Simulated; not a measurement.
**Question.** Monolayer Cr2CO2 (M2XT2 MXene (mixed sites)-type, P3m1 in the vacuum cell, 5 atoms) is relaxed with the unnamed program at the PBE level (PAW). What in-plane lattice and thickness result?

**Answer.** a = 2.791 Å; 4.59 Å between the outermost nuclei.

Electronic character: metallic. Work function: 7.49 from the upper, 6.40 eV from the lower vacuum level. Step of the vacuum level across the layer: 1.09 eV. Magnetic order: ferromagnetic. Net moment: 0.41 μB per atom.

The layer was typed in or built on a layer type; whether it exists free-standing was not checked. The PBE relaxation kept the symmetry of its start; whether a distortion lowers the energy is not shown. Magnetic state: ferromagnetic, chosen from 2 collinear starts compared on coarse meshes (ties went to the first, and starts can fall back to one state), not a proven ground state. No Hubbard U is applied. The compound may be a true metal, but semilocal functionals without U, or a wrong spin order, can also close a gap.

Potentials: the later of the program's two PAW sets.
